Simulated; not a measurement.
According to LDA in a plane-wave PAW code, Nd in the dhcp (α-La type) structure (P6_3/mmc) relaxes to a = 3.247 Å, c = 10.419 Å. Nd on 2a has 12 nearest neighbours from 3.21 Å (cuboctahedral); Nd on 2c has 12 nearest neighbours from 3.21 Å (anticuboctahedral).

Electronic character: metallic (no gap). The magnetic state found is ferromagnetic.

Symmetry was held in the LDA relaxation. Magnetic state: ferromagnetic, the only order run, not a proven ground state. The volume lies over 15 % below that of the usual cell of this phase: another minimum, or an error of the functional. Caveat: open 4f shells can settle in a state that is not the lowest. No Hubbard U is applied. Axis ratios of metals converge slowly with the k-mesh, so a and c are less sure than the volume. Spin–orbit coupling is left out wherever it is not named.

Potentials: the later of the program's two PAW sets.
